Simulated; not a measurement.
The cell whose phonons are given is a generated cell of TiSi2: the first start was made by placing the elements on the sites of a structure type, and the end was not matched to a known phase here, so it may be hypothetical. Known forms of TiSi2 include space group No. 63, 70.

Phonons of a relaxed structure of TiSi₂ by density-functional perturbation theory (low response-accuracy setting, no LO–TO term) at Γ and zone-boundary points with q components 0 or ½ of the primitive reciprocal vectors. Level of theory: PBE (plane waves to 420 eV, PAW, scalar-relativistic). Γ-centred k-mesh 6×18×10, Fermi–Dirac smearing 0.05 eV. The values are rounded to 5 cm⁻¹; in metals and narrow-gap cells they move by 10 % and more with mesh and smearing.

```yaml
crystal:
  lattice:
    - [8.39778, 0.00000, 0.00000]
    - [0.00000, 2.64296, 0.00000]
    - [0.00000, 0.00000, 4.62453]
  atoms:
    - { symbol: Si, position: [0.00000, 0.00000, 0.00000] }
    - { symbol: Si, position: [0.50000, 0.00000, 0.00000] }
    - { symbol: Si, position: [0.75000, 0.00000, 0.31911] }
    - { symbol: Si, position: [0.25000, 0.00000, 0.68089] }
    - { symbol: Ti, position: [0.75000, 0.50000, 0.80642] }
    - { symbol: Ti, position: [0.25000, 0.50000, 0.19358] }
```

Space group Pmma (No. 51).

```json
[
 {"q": "Γ", "wavenumbers (cm⁻¹; i marks imaginary)": "0 (×3), 80, 105, 120, 180, 185, 205 (×2), 215, 240 (×2), 250, 320, 345, 365, 385"},
 {"q": "X (½, 0, 0)", "wavenumbers (cm⁻¹; i marks imaginary)": "45 (×2), 85 (×2), 125 (×2), 165 (×2), 195 (×2), 210 (×2), 240 (×2), 340 (×2), 380 (×2)"},
 {"q": "Y (0, ½, 0)", "wavenumbers (cm⁻¹; i marks imaginary)": "120, 125, 140, 155 (×2), 180, 210, 230 (×2), 235, 280, 295, 350 (×2), 365, 375 (×2), 415"},
 {"q": "S (½, ½, 0)", "wavenumbers (cm⁻¹; i marks imaginary)": "135 (×2), 145 (×2), 165 (×2), 220 (×2), 230 (×2), 320 (×4), 375 (×2), 400 (×2)"}
]
```

### Question
What do these wavenumbers say about the structure?

### Answer
No instability shows at these points (nothing beyond 15i cm⁻¹, the threshold used here). Other wavevectors were not sampled, so this does not prove stability.

No spin polarisation in the result.
